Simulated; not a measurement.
A plane-wave DFT run (scalar-relativistic PAW potentials unless the input names others): input and command.

```yaml
crystal:
  lattice:
    - [6.54991797, 0.0, 0.0]
    - [0.0, 6.54991797, 0.0]
    - [0.0, 0.0, 5.70622204]
  atoms:
    - { symbol: Ca, position: [0.0, 0.0, 0.5] }
    - { symbol: F, position: [0.0, 0.5, 0.0] }
    - { symbol: F, position: [0.5, 0.0, 0.0] }
basis:
  ecutwfc: 420
kpoints:
  mp_grid: { grid: [6, 6, 8] }
hamiltonian:
  xc: pbe
scf:
  occupations: { method: gaussian, width: 0.05 }
  max_iter: 75
output:
  forces: true
  eigenvalues: true
  stress: true
```

```bash
dft run input.yaml --threads 1 --pin off --max-ram 2560MiB --backend cpu --events-out ev --progress --plain --runs-dir out
```

Abridged log:
```
Basis set: ecut = 420 eV, 4791 PW (Γ), exchange–correlation on 90×90×80 points (8 copies of the dense FFT grid, shifted against one another)
Bands: 16, of which v1, the nominal top of the filled ones, is band 12 counted from 1 (11 counted from 0)
Symmetry: 16 space group operations
k-points: 50 of 288
SCF iter   1: F=—  HF=-3430.101942 eV  |F-HF|=—  |Δ(HF+E_count)|=         —  Δρ=1.25e-2  dr2=9.29e-1  ethr=1.77e-3  ⟨swp⟩=6.1  Hψ=4685  notcnv=0
SCF iter   2: F=—  HF=-3429.985047 eV  |F-HF|=—  |Δ(HF+E_count)|=   1.17e-1  Δρ=1.48e-2  dr2=4.05e-1  ethr=1.77e-3  ⟨swp⟩=2.7  Hψ=1762  notcnv=0
SCF iter   3: F=—  HF=-3429.937856 eV  |F-HF|=—  |Δ(HF+E_count)|=   4.72e-2  Δρ=4.39e-3  dr2=2.34e-1  ethr=1.69e-3  ⟨swp⟩=2.0  Hψ=1152  notcnv=0
SCF iter   4: F=—  HF=-3429.897067 eV  |F-HF|=—  |Δ(HF+E_count)|=   4.08e-2  Δρ=2.80e-3  dr2=3.26e-2  ethr=9.76e-4  ⟨swp⟩=3.2  Hψ=1842  notcnv=0
SCF iter   5: F=—  HF=-3429.903525 eV  |F-HF|=—  |Δ(HF+E_count)|=   6.46e-3  Δρ=8.46e-4  dr2=1.40e-2  ethr=1.36e-4  ⟨swp⟩=2.4  Hψ=1340  notcnv=0
SCF iter   6: F=—  HF=-3429.916871 eV  |F-HF|=—  |Δ(HF+E_count)|=   1.33e-2  Δρ=6.26e-4  dr2=2.36e-3  ethr=5.84e-5  ⟨swp⟩=2.5  Hψ=1328  notcnv=0
SCF iter   7: F=—  HF=-3429.923201 eV  |F-HF|=—  |Δ(HF+E_count)|=   6.33e-3  Δρ=8.78e-4  dr2=3.70e-3  ethr=9.81e-6  ⟨swp⟩=2.1  Hψ=1354  notcnv=0
SCF iter   8: F=—  HF=-3429.922880 eV  |F-HF|=—  |Δ(HF+E_count)|=   3.21e-4  Δρ=2.47e-4  dr2=3.23e-4  ethr=9.81e-6  ⟨swp⟩=1.8  Hψ=958  notcnv=0
SCF iter   9: F=—  HF=-3429.922865 eV  |F-HF|=—  |Δ(HF+E_count)|=   1.52e-5  Δρ=7.65e-5  dr2=3.53e-5  ethr=1.34e-6  ⟨swp⟩=2.0  Hψ=931  notcnv=0
SCF iter  10: F=—  HF=-3429.922790 eV  |F-HF|=—  |Δ(HF+E_count)|=   7.48e-5  Δρ=3.56e-5  dr2=6.27e-6  ethr=1.47e-7  ⟨swp⟩=1.9  Hψ=873  notcnv=0
SCF iter  11: F=—  HF=-3429.922792 eV  |F-HF|=—  |Δ(HF+E_count)|=   1.68e-6  Δρ=1.50e-5  dr2=8.40e-7  ethr=2.61e-8  ⟨swp⟩=2.1  Hψ=983  notcnv=0
SCF iter  12: F=—  HF=-3429.922792 eV  |F-HF|=—  |Δ(HF+E_count)|=   4.36e-7  Δρ=7.17e-6  dr2=1.45e-7  ethr=3.50e-9  ⟨swp⟩=2.0  Hψ=1035  notcnv=0
SCF iter  13: F=-3429.922792 eV  HF=-3429.922792 eV  |F-HF|=2.55e-9  |Δ(HF+E_count)|=   5.12e-8  Δρ=2.14e-6  dr2=1.70e-8  ethr=4.17e-10  ⟨swp⟩=6.2  Hψ=3717  notcnv=0
SCF 1 converged in 13 iterations: F = -3429.922792 eV  dr2 = 1.70e-8
SCF converged after 13 iterations
Free energy (F): -3429.922792 eV
Harris-Foulkes:  -3429.922792 eV  (|F-HF|=2.55e-9)
Internal energy: -3429.922792 eV  (E = F + TS)
E sigma→0 (E₀):  -3429.922792 eV
Fermi energy:    -2.872610 eV
--- Forces (eV/Å), atoms counted from 1 ---
  atom   1  Ca     0.00000000     0.00000000     0.00000000
  atom   2  F      0.00000000     0.00000000     0.00000000
  atom   3  F      0.00000000     0.00000000     0.00000000
--- Stress (GPa, compression-positive) ---
       -2.531649       0.000000       0.000000
        0.000000      -2.531649       0.000000
        0.000000       0.000000      -4.579759
  P = ⅓ Tr σ = -3.2144 GPa (-32.144 kbar)
```

Q: The run was meant for a cell not far from equilibrium. What should be changed?

A: The fault is a lattice typed in bohr (lattice vectors times 1.890). Setting it back cures it. The run converged all the same, with an energy at zero smearing 2.9 eV/atom above the reference's, pressure -3.21 GPa, largest force 0.000 eV/Å, gap on the mesh 0.42 eV, so convergence alone doesn't show that an input is right. A reference run of the cell with lattice vectors 3.4661 0.0000 0.0000; 0.0000 3.4661 0.0000; 0.0000 0.0000 3.0196 Å and the atoms in their places converged with pressure 15.99 GPa, largest force 0.000 eV/Å, gap on the mesh 4.72 eV.

Time: 27 s on 1 thread of AMD EPYC 7571 (shared host), peak memory 0.53 GiB.